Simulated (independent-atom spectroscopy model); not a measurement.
Simulated ion backscattering from a thin film (Rutherford cross sections with L'Ecuyer screening, mean atomic weights, no energy loss or resonances); ideal resolution, and atoms about as light as the ion give no peak. Conditions: 0.2 MeV ¹H ions, scattering angle 165°.

Question: Which composition gives this spectrum?

```tsv
energy (keV)	relative intensity
143.7	2.4
162.3	8.2
196.1	100.0
```

In this model the signal per atom, relative to the largest, is 0.00605 for the peak at 143.7, 0.0137 for the peak at 162.3, 1.00 for the peak at 196.1.

A. Hg₂C₅F₅
B. Hg₂C₃F₇
C. Hg₂C₅F₁₂
D. HgC₄F₆

Answer: D. Assignments: 143.7 C, 162.3 F, 196.1 Hg. Intensity over signal per atom gives C 2.4/0.00605 ≈ 400, F 8.2/0.0137 ≈ 600, Hg 100.0/1.00 ≈ 100, in the ratio 4 : 6 : 1.
